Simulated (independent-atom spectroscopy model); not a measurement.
X-ray fluorescence of RbAsF₆

Material: RbAsF₆, density 3.844 g/cm³ (from a DFT-relaxed cell). Calculated with the Sherman equation for a thick sample under monochromatic light: primary fluorescence only, ideal detector. Only a fixed set of main lines is modelled (Kα, Kβ; from Sc Lℓ, Lη, Lα, Lβ1-4,6,15, Lγ1-3; from Gd Mα and Mβ, which are rough), and Siegbahn partners within 80 eV are merged at their weighted mean. Lines under 1 keV or 0.3 % are left out.

Input settings:

```yaml
task: "xrf"
elements: ["Rb", "As", "F"]
counts: [1, 1, 6]
density: 3.844   # g/cm^3
photon_energy: 8.048   # keV
incidence_angle: 45   # deg
take_off_angle: 45   # deg
```

Conditions: 8.048 keV photons, incidence 45°, take-off 45° from the surface.

| energy (keV) | assignment | relative intensity | depth (μm) |
| --- | --- | --- | --- |
| 1.120 | As Lℓ | 1.3 | 0.61 |
| 1.155 | As Lη | 0.60 | 0.66 |
| 1.282 | As Lα1,2 | 40.3 | 0.85 |
| 1.317 | As Lβ1 | 20.0 | 0.90 |
| 1.384 | As Lβ3,4 | 3.7 | 0.58 |
| 1.482 | Rb Lℓ | 3.2 | 0.67 |
| 1.542 | Rb Lη | 1.3 | 0.68 |
| 1.694 | Rb Lα1,2 | 100.0 | 0.86 |
| 1.752 | Rb Lβ1 | 51.7 | 0.94 |
| 1.775 | Rb Lβ6 | 0.62 | 0.97 |
| 1.823 | Rb Lβ3,4 | 9.9 | 0.74 |
| 2.051 | Rb Lγ2,3 | 1.3 | 0.85 |

The depth is the 1/e sampling depth of each line in this geometry.

**Question.** How do the shares of the listed intensity compare with the atomic fractions?

**Answer.** Rb: 71.8 % of the intensity, 12.5 % of the atoms; As: 28.2 % of the intensity, 12.5 % of the atoms. Excitation, fluorescence yield and absorption in the matrix differ from line to line. No peak is listed for F (not excited, outside the range or under the cut).
